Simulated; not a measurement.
NaBr (rock salt, space group No. 225) at seven volumes, plane-wave PAW LDA, scaled uniformly. One row is withheld.

```
V (Å³/atom)  P (GPa)  gap on the k-mesh (eV)
-----------  -------  ----------------------
22.023          3.12                    4.42
22.749          1.89                    4.30
23.475          0.86                    4.18
24.201          0.00                    4.08
24.927         -0.73                    3.98
25.653             ?                       ?
26.379         -1.86                    3.81
```

Fit the shown pressures and predict the withheld one.

P = (3/2)B₀(x^(7/2) − x^(5/2))[1 + (3/4)(B′ − 4)(x − 1)] with x = (V₀/V)^(2/3). Least squares on the six rows gives V₀ = 24.198 Å³/atom, B₀ = 26.4 GPa, B′ = 4.76. At V = 25.653, x = 0.9618 and P = -1.34 GPa. The run itself gave -1.35 GPa.

Do the same for the gap.

A parabola in y = ln(V/V₀) gives E_g = 4.08 + (-3.4)y + (3)y² eV; at y = 0.0584 that is 3.89 eV. The run gave 3.90 eV.

Space group Fm-3m (rock salt). Symmetry was held in the LDA relaxation; phonons on a q-mesh show no instability. Spin–orbit coupling is left out wherever it is not named.

Potentials: the later of the program's two PAW sets.
